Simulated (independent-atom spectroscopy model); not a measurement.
**X-ray reflectivity of Co / HfO₂ / Al₂O₃**

Model calculation of the specular X-ray reflectivity by Parratt recursion with Névot-Croce roughness and Henke factors; no beam divergence or background; θ is the grazing angle of incidence, not 2θ. Photon energy 8047.8 eV; layers from the top.

| layer | density (g/cm³) | thickness (nm) | roughness of its top (nm) |
| --- | --- | --- | --- |
| Co | 8.29 | 4.43 | 0.45 |
| HfO₂ | 9.39 | 5.41 | 0.96 |
| Al₂O₃ | 3.95 | substrate | 0.59 |

```tsv
θ (°)	log₁₀ R
0.1	-0.03
0.15	-0.05
0.2	-0.07
0.25	-0.10
0.3	-0.18
0.35	-0.30
0.4	-0.50
0.45	-0.82
0.5	-1.30
0.55	-1.99
0.6	-2.38
0.65	-2.11
0.7	-1.98
0.75	-2.01
0.8	-2.15
0.85	-2.40
0.9	-2.76
0.95	-3.17
1	-3.31
1.05	-3.15
1.1	-3.04
1.15	-3.03
1.2	-3.11
1.25	-3.29
1.3	-3.57
1.35	-3.93
1.4	-4.17
1.45	-4.08
1.5	-3.92
1.55	-3.84
1.6	-3.86
1.65	-3.96
1.7	-4.15
1.75	-4.40
1.8	-4.67
1.85	-4.79
1.9	-4.72
1.95	-4.62
2	-4.59
2.05	-4.63
```

The reflectivity stays below one half from 0.35° on. Away from its ends the grid shows 4 minima deeper than 0.02 in log₁₀ R, and log₁₀ R is -4.6 at 2.05°.
